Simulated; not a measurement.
Input:

InMo₂N:
```yaml
crystal:
  lattice:
    - [3.17715, 0.00000, 0.00000]
    - [-1.58858, 2.75149, 0.00000]
    - [0.00000, 0.00000, 13.26394]
  atoms:
    - { symbol: In, position: [0.33333, 0.66667, 0.75000] }
    - { symbol: In, position: [0.66667, 0.33333, 0.25000] }
    - { symbol: Mo, position: [0.33333, 0.66667, 0.07566] }
    - { symbol: Mo, position: [0.66667, 0.33333, 0.57566] }
    - { symbol: Mo, position: [0.66667, 0.33333, 0.92434] }
    - { symbol: Mo, position: [0.33333, 0.66667, 0.42434] }
    - { symbol: N, position: [0.00000, 0.00000, 0.00000] }
    - { symbol: N, position: [0.00000, 0.00000, 0.50000] }
```

This is the PBEsol-relaxed structure.

Q: All from the unnamed program at the PBEsol level (PAW), unless another level is named. Give the electronic character.

A: metallic (no gap).

Q: Give the density of states at the Fermi level.

A: 0.84 states/eV per atom (mean over ±0.08 eV).

Q: Next, the formation energy from the elements (no fitted shifts)?

A: -0.13 eV/atom.

Space group P6_3/mmc. The start of the workflow was typed in or built on a structure type; neither database checked (COD, Materials Project) lists it. Whether it is the stable phase at ambient conditions was not checked. Symmetry was held in the PBEsol relaxation. At this level the phase is mechanically unstable. The workflow began spin-polarised and lost its moments. The references are the lowest solids computed at this level, not always the standard phases (solids in place of the gases). Spin–orbit coupling is left out wherever it is not named.

Potentials: the later of the program's two PAW sets.
